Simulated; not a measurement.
# Fields on a plane of Al2O3 (space group Cmc2_1)

```
CELL_PARAMETERS angstrom
      4.85256    -2.76521     0.00000
      4.85256     2.76521     0.00000
      0.00000     0.00000     4.94058
ATOMIC_POSITIONS crystal
  Al 0.99257 0.67179 0.43123
  Al 0.00743 0.32821 0.93123
  Al 0.32821 0.00743 0.43123
  Al 0.67179 0.99257 0.93123
  O  0.78132 0.21868 0.99119
  O  0.21868 0.78132 0.49119
  O  0.89843 0.65879 0.08704
  O  0.10157 0.34121 0.58704
  O  0.34121 0.10157 0.08704
  O  0.65879 0.89843 0.58704
```

The slice is a (100) plane (indices of the conventional cell) through the point (0.672, 0.993, 0.931) (fractional), spanned by u = [001] and v = [1 -1 0] in vectors of this cell: u (4.94 Å) and v (5.53 Å, at 90° to u). It covers one period; positions are fractions (u, v).

Atoms on it: Al at (0.50, 0.32); Al at (0.00, 0.00). Other atoms lie within 1 Å of the plane.

Calculation: PBEsol (plane waves to 420 eV, PAW, scalar-relativistic). k mesh 7×7×7. Near the nuclei the fields are pseudised (PAW); where an atom keeps semicore shells as valence, they peak there. Al2O3 was relaxed with its symmetry unable to fall. This structure of Al2O3 comes from the Materials Project and wasn't matched to a measured cell, so whether it has been observed is unchecked; the measured ambient cells at hand have space group No. 167.

```
v \ u  0.00  0.17  0.33  0.50  0.67  0.83
-----  ----  ----  ----  ----  ----  ----
0.90   0.01  0.26  0.06  0.41  0.70  0.35
0.80   0.23  0.51  0.18  0.05  0.08  0.05
0.70   0.16  0.46  0.13  0.05  0.14  0.03
0.60   0.04  0.07  0.02  0.19  0.50  0.16
0.50   0.08  0.17  0.08  0.21  0.48  0.15
0.40   0.51  0.77  0.48  0.01  0.18  0.04
0.30   0.71  0.82  0.74     x  0.05  0.04
0.20   0.68  0.81  0.52  0.18  0.64  0.14
0.10   0.04  0.52  0.09  0.70  0.81  0.61
0.00      x  0.04  0.03  0.69  0.83  0.73
```

Values: electron localisation function (ELF). Points within 0.3 Å of a nucleus are blanked (x), as the pseudised field means little there.

```
|          .--:    |
|                  |
|                  |
|                  |
|                  |
|                  |
|                  |
|                  |
|                  |
|                  |
|                  |
|  ...             |
| .=+-.            |
| -%@+.            |
| :*#-.            |
|  ::.             |
|                  |
|          .-=:    |
|          :#@+.   |
|          :#%=.   |
```
Scale: ten equal steps from 0.000 (start of ' ') to 0.040 (end of '@'), in the order ' .:-=+*#%@'. Values: density of the highest valence band (whole band, smooth part) in e/Å³. The map has 18 points along u (one character each, u = 0 at the left) and 20 along v (v = 0 in the bottom row).
